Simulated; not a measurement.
# Ideal shear of a crystal plane in BaTiO₃

Level of theory: DFT LDA, scalar-relativistic, plane waves, PAW. The runs took a 420 eV cutoff, a Γ-centred 7×7×3 mesh and Gaussian smearing (0.05 eV). No spin polarisation. Energies are free energies at this smearing, counted from the undisturbed cell; pressure is positive in compression.

The undisturbed cell (relaxed at this level; it needn't be the usual structure):

```
Ba Ti O
1.0
     2.78792   -1.60960   -2.28050
     0.00000    3.21921   -2.28050
     8.36375    4.82881    6.84150
Ba Ti O
3 3 9
Cartesian
  10.4663 6.0427 1.7234
  4.8904 2.8235 -2.8376
  7.6783 4.4331 -0.5571
  2.1025 1.2139 -1.6370
  4.8904 2.8235 0.6435
  7.6783 4.4331 2.9240
  2.1025 -0.3820 -0.6317
  4.8904 1.2276 1.6488
  7.6783 2.8372 3.9293
  0.7204 2.0118 -0.6317
  3.5083 3.6214 1.6488
  6.2963 5.2310 3.9293
  3.4846 2.0118 -0.6317
  6.2725 3.6214 1.6488
  9.0604 5.2310 3.9293
```

The cut lies on the cell's a–b face, a (1 0 1) plane (indices in the standard cell, whose axes needn't be the Cartesian ones shown) of area 15.56 Å², between layers 1.94 Å apart. Vector c is tilted by f times 1·a + 1·b (length 5.583 Å) with the atoms' Cartesian places fixed: one unrelaxed fault a cell. The traction is dγ/du, the slope of γ against the slip u in Å.

```
     f  γ (mJ/m²) traction (GPa)
0.0000          0             0.0
0.0833        590            24.6
0.1667       2118            38.1
0.2500       3872            36.3
0.3333       5593            39.2
0.4167       7431            35.8
0.5000       8489             6.0
0.6667       6198           -41.2
0.8333       2264           -42.0
```

Question: Read off the first barrier and the stress needed to climb it, and compare with Frenkel's sinusoid.

Answer: The traction changes sign between f = 0.500 and 0.667, so by linear interpolation the first maximum lies at f = 0.521, a slip of 2.91 Å, with γ ≈ 8496 mJ/m², which stands in for the unstable fault energy γ_us, and the steepest sampled slope before it is 39.2 GPa. A sinusoid γ = γ_us sin²(πu/λ) with its maximum there has λ = 5.82 Å and a largest slope πγ_us/λ = 45.9 GPa (1 mJ/m² per Å = 0.01 GPa).

Question: Is there a metastable fault on this line?

Answer: Apart from points where γ returns to about zero, no local minimum shows among the samples, so at this sampling the line offers no fault for a dislocation to split on; a fault can still lie off the line.

The cut is rigid; relaxing the faces lowers these energies and usually the stresses.

Cost: 9 runs of about 8.7 core-minutes in all, on Intel Xeon Platinum 8488C (Sapphire Rapids) (shared hosts).